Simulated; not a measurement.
Input and command of a calculation (plane waves; scalar-relativistic PAW potentials unless the input names others):

```yaml
crystal:
  lattice:
    - [3.9642067974, 0.0, 0.0]
    - [0.0, 3.9642067974, 0.0]
    - [0.0, 0.0, 3.4176241295]
  atoms:
    - { symbol: Ti, position: [0.5, 0.5, 0.5] }
    - { symbol: H, position: [0.5, 0.0, 0.0] }
    - { symbol: H, position: [0.0, 0.5, 0.0] }
    - { symbol: Pb, position: [0.0, 0.0, 0.0] }
basis:
  ecutwfc: 420
kpoints:
  mp_grid: { grid: [12, 12, 14] }
hamiltonian:
  xc: pbe
scf:
  max_iter: 80
output:
  forces: true
  eigenvalues: true
  stress: true
relax:
  adjacent_minimum: "off"
  f_tol: 0.01
  max_steps: 80
  cell: { stress_tol: 0.05 }
```

```bash
dft run input.yaml --threads 1 --pin off --max-ram 2560MiB --backend cpu --events-out ev --progress --plain --runs-dir out
```

Will this input run?

The program refuses it, because of no occupation method (scf.occupations: {"method": "gaussian", "width": 0.1} → not typed). With the sound run's settings it is accepted.

Abridged log:
```
Error: YAML parse error: `scf.occupations.method` is required: fixed only where the cell keeps a band gap throughout the run, explicit beside scf.occupations.values (under evaluate: without them), else a smearing such as fermi_dirac (scf.occupations.width is optional; its entry in the input reference gives the default)
```